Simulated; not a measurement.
**Question.** Free-standing sheets of FSi2, diamond (111) sheet of 2 bilayers layer and C, buckled pentagonal (penta-graphene)-type layer are relaxed with plane-wave PAW PBE. Aligned at the vacuum level, what band offsets and what type of junction result?

**Answer.** FSi2: VBM -6.54, CBM -5.41 eV; C: VBM -6.23, CBM -4.02 eV. Valence offset 0.32 eV (C higher), conduction offset 1.40 eV (FSi2 lower): type II (staggered).

Natural alignment of Kohn–Sham levels: no interface dipole, strain or quasiparticle shift.

All cells were relaxed under the symmetry of their starts (and spin orders); stability against distortions was not tested throughout. Constructed layers (a layer type filled with these elements): FSi2, diamond (111) sheet of 2 bilayers layer; C, buckled pentagonal (penta-graphene)-type layer.

Potentials: the later of the program's two PAW sets.

Edges and masses are those of Kohn–Sham bands, whose gap is no quasiparticle gap.
